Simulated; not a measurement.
A starting guess for SnMo₂C:

```yaml
crystal:
  lattice:
    - [3.08038, 0.00000, 0.00000]
    - [-1.54019, 2.66769, 0.00000]
    - [0.00000, 0.00000, 13.80785]
  atoms:
    - { symbol: Sn, position: [0.33333, 0.66667, 0.75000] }
    - { symbol: Sn, position: [0.66667, 0.33333, 0.25000] }
    - { symbol: Mo, position: [0.33333, 0.66667, 0.08600] }
    - { symbol: Mo, position: [0.66667, 0.33333, 0.58600] }
    - { symbol: Mo, position: [0.66667, 0.33333, 0.91400] }
    - { symbol: Mo, position: [0.33333, 0.66667, 0.41400] }
    - { symbol: C, position: [0.00000, 0.00000, 0.00000] }
    - { symbol: C, position: [0.00000, 0.00000, 0.50000] }
```

Question: What pressure and largest force component does PBE in a plane-wave PAW code find here?

Answer: 6.6 GPa and 1.22 eV/Å.

Question: Cell and atoms are relaxed under the start's symmetry. What changes?

Answer: The volume grows by 5.0 % and the energy changes by -47 meV/atom; space group P6_3/mmc. Structure at the end of this first relaxation, on a coarse k-mesh:
```yaml
crystal:
  lattice:
    - [3.18906, 0.00000, 0.00000]
    - [-1.59453, 2.76181, 0.00000]
    - [0.00000, 0.00000, 13.52196]
  atoms:
    - { symbol: Sn, position: [0.33333, 0.66667, 0.75000] }
    - { symbol: Sn, position: [0.66667, 0.33333, 0.25000] }
    - { symbol: Mo, position: [0.33333, 0.66667, 0.08074] }
    - { symbol: Mo, position: [0.66667, 0.33333, 0.58074] }
    - { symbol: Mo, position: [0.66667, 0.33333, 0.91926] }
    - { symbol: Mo, position: [0.33333, 0.66667, 0.41926] }
    - { symbol: C, position: [0.00000, 0.00000, 0.00000] }
    - { symbol: C, position: [0.00000, 0.00000, 0.50000] }
```

The start of the workflow was typed in or built on a structure type; neither database checked (COD, Materials Project) lists it. Whether it is the stable phase at ambient conditions was not checked. The cell was relaxed with PBE under the symmetry of its start; whether a distortion lowers the energy is not shown. The run is not spin-polarised. Spin–orbit coupling is left out wherever it is not named.

Potentials: the earlier of the program's two PAW sets.
